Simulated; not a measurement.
Input file for the program:

Input:
```yaml
crystal:
  lattice:
    - [3.9034376936, 0.0, 0.0]
    - [0.0, 5.514883154, 0.0]
    - [0.0, 0.0, 39.0]
  periodic: [true, true, false]
  atoms:
    - { symbol: Ge, position: [0.75, 0.8786071733, 0.4490383193] }
    - { symbol: Ge, position: [0.25, 0.1213928267, 0.4490383193] }
    - { symbol: Ge, position: [0.25, 0.3756611587, 0.5] }
    - { symbol: Ge, position: [0.75, 0.6243388413, 0.5] }
    - { symbol: Ge, position: [0.75, 0.8786071733, 0.5509616807] }
    - { symbol: Ge, position: [0.25, 0.1213928267, 0.5509616807] }
    - { symbol: H, position: [0.75, 0.7231987795, 0.4163668865] }
    - { symbol: H, position: [0.25, 0.2768012205, 0.4163668865] }
    - { symbol: H, position: [0.75, 0.7231987795, 0.5836331135] }
    - { symbol: H, position: [0.25, 0.2768012205, 0.5836331135] }
kpoints:
  mp_grid: { grid: [8, 6, 1] }
basis: { xc_grid: 2 }
hamiltonian:
  xc: pbe
  pseudopotentials: { kind: paw }
scf:
  occupations: { method: gaussian, width: 0.005 }
relax:
  f_tol: 0.005
  max_steps: 150
output:
  eigenvalues: true
  stress: true
  write_potential: true
  volumetric_format: []
```

Output (shortened):

```
WARN output.stress: scf.convergence.dr2_threshold = 2.5e-8 eV (the default of a walk held to its f_tol) is looser than the 1e-9 eV advised for a printed stress …
Pseudopotential: Ge, paw, valence charge 14
Pseudopotential: H, paw, valence charge 1
Functional definition: PBE
Crystal: 10 atoms, lattice volume = 839.553 Å³
Basis set: ecut = 420 eV, 16477 PW (Γ), exchange–correlation on 54×80×540 points (8 copies of the dense FFT grid, shifted against one another)
Bands: 54, of which v1, the nominal top of the filled ones, is band 44 counted from 1 (43 counted from 0)
Symmetry: 8 space group operations
Space group: Pmma (ITA 51), of the structure as read, at distance tolerance 9.4e-5 Å
k-points: 20 of 48
SCF 1 converged in 8 iterations: F = -25832.140552 eV  dr2 = 3.22e-9
relax step   1: F+E_penalty+E_count = -25832.14055158 eV  Δ(F+E_penalty+E_count) = +0.000e0 eV  max|allowed force component| = 4.783e-1 eV/Å  Δτ_max = 0.0000 Å  (8 SCF iters, dr2 threshold 6.25e-7 eV, accepted)
Crystal: 10 atoms, lattice volume = 839.553 Å³
SCF 2 converged in 6 iterations: F = -25832.266774 eV  dr2 = 3.00e-6
relax step   2: F+E_penalty+E_count = -25832.26677396 eV  Δ(F+E_penalty+E_count) = -1.262e-1 eV  max|allowed force component| = 1.172e-1 eV/Å  Δτ_max = 0.1262 Å  (6 SCF iters, dr2 threshold 1.43e-5 eV, accepted)
Crystal: 10 atoms, lattice volume = 839.553 Å³
SCF 3 converged in 8 iterations: F = -25832.271456 eV  dr2 = 8.16e-10
relax step   3: F+E_penalty+E_count = -25832.27145577 eV  Δ(F+E_penalty+E_count) = -4.682e-3 eV  max|allowed force component| = 4.978e-2 eV/Å  Δτ_max = 0.0664 Å  (8 SCF iters, dr2 threshold 8.59e-7 eV, accepted)
Crystal: 10 atoms, lattice volume = 839.553 Å³
SCF 4 converged in 6 iterations: F = -25832.273319 eV  dr2 = 3.63e-8
relax step   4: F+E_penalty+E_count = -25832.27331907 eV  Δ(F+E_penalty+E_count) = -1.863e-3 eV  max|allowed force component| = 1.471e-2 eV/Å  Δτ_max = 0.0255 Å  (6 SCF iters, dr2 threshold 1.55e-7 eV, accepted)
Crystal: 10 atoms, lattice volume = 839.553 Å³
SCF 5 converged in 7 iterations: F = -25832.273350 eV  dr2 = 8.88e-12
relax step   5: F+E_penalty+E_count = -25832.27335012 eV  Δ(F+E_penalty+E_count) = -3.105e-5 eV  max|allowed force component| = 2.006e-3 eV/Å  Δτ_max = 0.0014 Å  (7 SCF iters, accepted)
WARN: The output density's exchange-correlation potential varies sharply where the density is thin …
SCF converged after 7 iterations
Free energy (F): -25832.273350 eV
Harris-Foulkes:  -25832.273350 eV  (|F-HF|=6.04e-10)
Internal energy: -25832.273350 eV  (E = F + TS)
E sigma→0 (E₀):  -25832.273350 eV
Fermi energy:    -3.562154 eV
--- Per-component energies (eV) ---
  E_band       = -1991.239065
  E_kinetic    = 721.834939
  E_local      = -264166.054247  (includes V_loc(G=0)·N_el)
  E_nonlocal   = 2521.998725
  E_hartree    = 130625.869252
  E_xc         = -487.878374
  E_vxc        = -432.106533  (∫ρ·V_xc dr)
  E_paw        = -12125.910042  (= ΣΔE_a)
  E_vpaw       = -1888.647537  (= ΣTr[D̂ρ^β])
  E_aug_tail   = -0.003171  (compensation charges beyond the density's cutoff)
  E_ewald      = 117077.869568
  E_smearing   =  0.000000  (= −TS)
  E_closure    = 0.000000  (closes the sum)
  Σ components = -25832.273350   (vs F -25832.273350, Δ=0.00e0)
--- Forces (eV/Å), atoms counted from 1 ---
  atom   1  Ge     0.00000000    -0.00098263    -0.00200608
  atom   2  Ge     0.00000000     0.00098263    -0.00200608
  atom   3  Ge     0.00000000    -0.00009477     0.00000000
  atom   4  Ge     0.00000000     0.00009477     0.00000000
  atom   5  Ge     0.00000000    -0.00098263     0.00200608
  atom   6  Ge     0.00000000     0.00098263     0.00200608
  atom   7  H      0.00000000     0.00103877     0.00159150
  atom   8  H      0.00000000    -0.00103877     0.00159150
  atom   9  H      0.00000000     0.00103877    -0.00159150
  atom  10  H      0.00000000    -0.00103877    -0.00159150
  max |Σ_I F_I| component: 1.04e-17 eV/Å
--- 2D stress c σ (N/m, compression-positive) ---
        4.336501       0.000000       0.000000
        0.000000       1.713555       0.000000
        0.000000       0.000000       0.000000
  P = ½ c Tr σ = 3.0250 N/m
--- Band table (eV; the first three rows and the last of 20) ---
  k-point 0: bands = ["-28.8547", "-28.8513", "-28.8326", "-28.8207", "-28.8117", "-28.7659", "-28.7626", "-28.7616", "-28.7382", "-28.7349", "-28.7336", "-28.7257", "-28.7037", "-28.7013", "-28.6455", "-28.6321", "-28.6274", "-28.6274", "-28.6029", …
  k-point 1: bands = ["-28.8538", "-28.8505", "-28.8299", "-28.8188", "-28.8116", "-28.7731", "-28.7666", "-28.7603", "-28.7393", "-28.7333", "-28.7329", "-28.7199", "-28.7073", "-28.7041", "-28.6656", "-28.6291", "-28.6241", "-28.6071", "-28.6002", …
  k-point 2: bands = ["-28.8518", "-28.8487", "-28.8232", "-28.8135", "-28.8112", "-28.7851", "-28.7760", "-28.7577", "-28.7407", "-28.7329", "-28.7269", "-28.7214", "-28.7140", "-28.6971", "-28.6888", "-28.6316", "-28.6190", "-28.6054", "-28.5916", …
  k-point 19: bands = ["-28.8441", "-28.8441", "-28.8333", "-28.8333", "-28.8045", "-28.8045", "-28.7680", "-28.7680", "-28.7062", "-28.7062", "-28.6950", "-28.6950", "-28.6674", "-28.6674", "-28.6463", "-28.6463", "-28.6350", "-28.6350", "-28.5931", …
  ° read free of the cell's end (the report's vacuum.weakly_bound_levels)
--- Relaxed structure (5 steps of the walk, 5 accepted, 0 SCFs on fresh bases) ---
  F+E_penalty+E_count = -25832.27335012 eV   max|allowed force component| = 2.006e-3 eV/Å
  cell:  # Å, volume = 839.5531 Å³
    - [3.9034376936, 0.0, 0.0]
    - [0.0, 5.514883154, 0.0]
    - [0.0, 0.0, 39.0]
  atoms:
    - { symbol: Ge, position: [0.7499999999999999, 0.8713029042411324, 0.4471193466936639] }
    - { symbol: Ge, position: [0.25, 0.1286970957588678, 0.4471193466936639] }
    - { symbol: Ge, position: [0.25, 0.3686112178867807, 0.5] }
    - { symbol: Ge, position: [0.7499999999999999, 0.6313887821132192, 0.5] }
    - { symbol: Ge, position: [0.7499999999999999, 0.8713029042411324, 0.5528806533063361] }
    - { symbol: Ge, position: [0.25, 0.1286970957588678, 0.5528806533063361] }
    - { symbol: H, position: [0.7499999999999999, 0.694861164039829, 0.41609913881722593] }
    - { symbol: H, position: [0.25, 0.305138835960171, 0.41609913881722593] }
    - { symbol: H, position: [0.7499999999999999, 0.694861164039829, 0.5839008611827741] }
    - { symbol: H, position: [0.25, 0.305138835960171, 0.5839008611827741] }
```

Cost: very roughly 4 core-minutes on shared cores.

This run is a variant of the relaxed cell: strain -4 % along x, -4 % along y, atoms relaxed.

The layer was typed in or built on a layer type; whether it exists free-standing was not checked. The strained cell keeps its size and symmetry.

Potentials: the later of the program's two PAW sets.

The program is a plane-wave DFT code.
